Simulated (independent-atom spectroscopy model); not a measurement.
Na₂MoO₄: electron backscattering and penetration

Material: Na₂MoO₄, density 3.62 g/cm³ (from a cell in the Crystallography Open Database). Monte Carlo simulation with 6000 electron tracks, free-atom Dirac elastic cross sections and the Joy-Luo stopping power; no straggling, secondaries or channelling.

Beam tilt 30° from the normal.

```tsv
beam (keV)	backscatter coefficient	mean exit energy / beam energy	depth holding 99 % of tracks (nm)	median deposition depth (nm)	radius holding 90 % of exits (nm)
2	0.27	0.65	58	18	34
15	0.29	0.67	1500	470	900
20	0.27	0.67	2400	760	1500
```

Run: 1.1 s of CPU time on 1 thread of Intel(R) Xeon(R) Processor @ 2.60GHz (shared host), peak memory 0.87 GiB.
